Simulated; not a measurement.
A run. Input:

Input:
```yaml
crystal:
  lattice:
    - [1.2265219909, 0.7081328016, 6.9676534788]
    - [-1.2265219909, 0.7081328016, 6.9676534788]
    - [0.0, -1.4162656032, 6.9676534788]
  atoms:
    - { symbol: C, position: [0.9189964976, 0.9189964976, 0.9189964976] }
    - { symbol: C, position: [0.0810035024, 0.0810035024, 0.0810035024] }
    - { symbol: C, position: [0.2523258674, 0.2523258674, 0.2523258674] }
    - { symbol: C, position: [0.7476741326, 0.7476741326, 0.7476741326] }
kpoints:
  mp_grid: { grid: [19, 19, 19] }
  band_path:
    path:
      - [[0.0, 0.0, 0.0], [0.5, 0.5, 0.5], [0.8264473641, 0.1735526359, 0.5]]  # Γ-T-H_2
      - [[0.5, -0.1735526359, 0.1735526359], [0.5, 0.0, 0.0], [0.0, 0.0, 0.0], [0.3367763179, -0.3367763179, 0.0]]  # H_0-L-Γ-S_0
      - [[0.6632236821, 0.0, 0.3367763179], [0.5, 0.0, 0.5], [0.0, 0.0, 0.0]]  # S_2-F-Γ
    npoints: 16
hamiltonian:
  xc: r2scan
  dispersion: d4
  pseudopotentials: { kind: paw }
scf:
  n_extra_bands: 8
  convergence: { dr2_threshold: 0.0000000001 }
  occupations: { method: gaussian, width: 0.05 }
checkpoint: { write: metal.run }
output:
  forces: true
  stress: true
  eigenvalues: true
  cutoff_correction: 700 eV
  dos:
    e_range: [-15.0, 12.0]
    de: 0.05
    nscf_kmesh: { grid: [29, 29, 29] }
    projected: { site_lists: { cell: [C] } }
```

Output (shortened):

```
basis.fft_grid_basis auto: the FFT boxes are laid along the combinations [[1, 0, -1], [0, 1, -1], [0, 0, 1]] of the cell's own vectors, 2.453, 2.453 and 7.110 …
Pseudopotential: C, paw, valence charge 4
Functional definition: r2SCAN
Crystal: 4 atoms, lattice volume = 36.310 Å³
Basis set: ecut = 500 eV, 931 PW (Γ), FFT grids on a1−a3, a2−a3, a3, exchange–correlation on 72×72×216 points (64 copies of the dense FFT grid, shifted against one another)
Bands: 16, of which v1, the nominal top of the filled ones, is band 8 counted from 1 (7 counted from 0)
Symmetry: 12 space group operations
Space group: R-3m (ITA 166), of the structure as read, at distance tolerance 3.3e-5 Å
k-points: 670 of 6859
SCF iter   1: F=—  HF=-1006.876589 eV  |F-HF|=—  |Δ(HF+E_count)|=         —  Δρ=7.33e-3  dr2=5.69e-3  dr2_τ=8.34e-1  ethr=1.77e-3  ⟨swp⟩=6.3  Hψ=55392  notcnv=0  defer=655
preconditioner: auto → none
SCF iter   2: F=—  HF=-1006.952309 eV  |F-HF|=—  |Δ(HF+E_count)|=   7.57e-2  Δρ=4.69e-3  dr2=2.37e-3  dr2_τ=1.21e-4  ethr=3.56e-5  ⟨swp⟩=2.0  Hψ=25173  notcnv=0  defer=1627
SCF iter   3: F=—  HF=-1006.953182 eV  |F-HF|=—  |Δ(HF+E_count)|=   8.73e-4  Δρ=1.53e-3  dr2=2.39e-3  dr2_τ=7.04e-5  ethr=1.48e-5  ⟨swp⟩=2.2  Hψ=16234  notcnv=0  defer=1627
SCF iter   4: F=—  HF=-1006.952517 eV  |F-HF|=—  |Δ(HF+E_count)|=   6.66e-4  Δρ=8.33e-4  dr2=1.12e-4  dr2_τ=7.97e-6  ethr=1.48e-5  ⟨swp⟩=2.2  Hψ=11966  notcnv=0  defer=1627
SCF iter   5: F=—  HF=-1006.952495 eV  |F-HF|=—  |Δ(HF+E_count)|=   2.11e-5  Δρ=1.64e-4  dr2=5.99e-6  dr2_τ=3.01e-7  ethr=6.99e-7  ⟨swp⟩=2.3  Hψ=14027  notcnv=0  defer=1627
SCF iter   6: F=—  HF=-1006.952494 eV  |F-HF|=—  |Δ(HF+E_count)|=   1.08e-6  Δρ=2.01e-5  dr2=9.58e-8  dr2_τ=1.73e-8  ethr=3.74e-8  ⟨swp⟩=2.5  Hψ=14216  notcnv=0  defer=1627
SCF iter   7: F=—  HF=-1006.952495 eV  |F-HF|=—  |Δ(HF+E_count)|=   2.69e-7  Δρ=1.52e-5  dr2=4.02e-8  dr2_τ=3.72e-9  ethr=5.99e-10  ⟨swp⟩=2.0  Hψ=14577  notcnv=0  defer=1627
SCF iter   8: F=—  HF=-1006.952495 eV  |F-HF|=—  |Δ(HF+E_count)|=   3.19e-9  Δρ=5.15e-6  dr2=4.27e-9  dr2_τ=1.19e-10  ethr=2.52e-10  ⟨swp⟩=2.0  Hψ=13666  notcnv=0  defer=1627
SCF iter  10: F=-1006.952495 eV  HF=-1006.952495 eV  |F-HF|=6.82e-13  |Δ(HF+E_count)|=  1.71e-12  Δρ=9.88e-8  dr2=1.61e-12  dr2_τ=6.39e-14  ethr=1.00e-12  ⟨swp⟩=8.8  Hψ=44416  notcnv=0
SCF 1 converged in 10 iterations: F = -1006.952495 eV  dr2 = 1.61e-12
NSCF: frozen V_eff on 115 k-points
NSCF: frozen V_eff on 2255 k-points
SCF converged after 10 iterations
Free energy (F): -1006.952495 eV
Harris-Foulkes:  -1006.952495 eV  (|F-HF|=6.82e-13)
Internal energy: -1006.952495 eV  (E = F + TS)
E sigma→0 (E₀):  -1006.952495 eV
Entropy (-TS):    0.000000 eV ( 0.000 meV/atom)
Estimated correction to a cutoff of 700 eV: -0.009708 eV
Fermi energy:    6.686886 eV
--- Per-component energies (eV) ---
  E_band       = -50.132281
  E_kinetic    = 364.026134
  E_local      = -655.056027  (includes V_loc(G=0)·N_el)
  E_nonlocal   = 107.917349
  E_hartree    = 203.616143
  E_xc         = -189.022675
  E_vxc        = -261.827173  (∫ρ·V_xc dr)
  E_paw        = -403.562235  (= ΣΔE_a)
  E_vpaw       = -27.072186  (= ΣTr[D̂ρ^β])
  E_aug_tail   = 0.000021  (compensation charges beyond the density's cutoff)
  E_vtau       = 14.647336  (kinetic-family band-sum trace: ∫τ·v_τ [+ j·A + Jᵃ·Aᵃ] dr)
  E_ewald      = -434.476543
  E_disp       = -0.295566  (pairwise vdW)
  E_core_change = -0.099095  (= ΣΔE_core)
  E_smearing   =  0.000000  (= −TS)
  E_closure    =  0.000000  (closes the sum)
  Σ components = -1006.952495   (vs F -1006.952495, Δ=0.00e0)
  [band-id]    e_kinetic+e_local+e_nonlocal+2·e_hartree+e_vxc+e_vpaw+e_augmentation_tail+e_vtau = -50.132261   (vs E_band -50.132281, Δ=2.00e-5)
--- Forces (eV/Å), atoms counted from 1 ---
  atom   1  C      0.00000000     0.00000000     0.00198489
  atom   2  C      0.00000000     0.00000000    -0.00198489
  atom   3  C      0.00000000     0.00000000     0.00003214
  atom   4  C      0.00000000     0.00000000    -0.00003214
  max |Σ_I F_I| component: 4.34e-19 eV/Å
--- Stress (GPa, compression-positive) ---
        0.031579       0.000000       0.000000
        0.000000       0.031579       0.000000
        0.000000       0.000000      -0.027808
  P = ⅓ Tr σ = 0.0118 GPa (0.118 kbar)
--- Band table (eV; the first three rows and the last of 670) ---
  k-point 0: bands = ["-14.3407", "-14.1151", "-2.2912", "-0.6124", "3.4157", "3.4157", "3.4165", "3.4165", "10.7084", "15.4370", "15.4370", "15.4423", "15.4423", "16.8250", "19.1757", "19.2009"]
  k-point 1: bands = ["-14.2704", "-14.0460", "-2.2051", "-0.5327", "3.1225", "3.1304", "3.2622", "3.2675", "10.7962", "15.4791", "15.4821", "15.7391", "15.7476", "16.8848", "18.9158", "18.9513"]
  k-point 2: bands = ["-14.0597", "-13.8390", "-1.9475", "-0.2947", "2.3171", "2.3346", "2.8540", "2.8632", "11.0600", "15.5224", "15.5421", "16.5973", "16.6102", "17.0579", "18.1638", "18.2400"]
  k-point 669: bands = ["-14.1858", "-14.1358", "-1.5611", "-1.3238", "3.1155", "3.1373", "3.2551", "3.2746", "12.9800", "13.5857", "15.4530", "15.5172", "15.7160", "15.7709", "18.8140", "19.0796"]
```

Cost: around 2.2 core-minutes (rough) on shared cores.

The workflow started from a Materials Project entry (that database holds measured and hypothetical structures alike); the Crystallography Open Database files this formula in space group No. 166, but the cells were not matched. It is not the phase usual at ambient conditions (space group No. 194, 227). The cell was relaxed with r²SCAN+D4 under the symmetry of its start; whether a distortion lowers the energy is not shown.

Potentials: the later of the program's two PAW sets.

The program is a plane-wave DFT code.
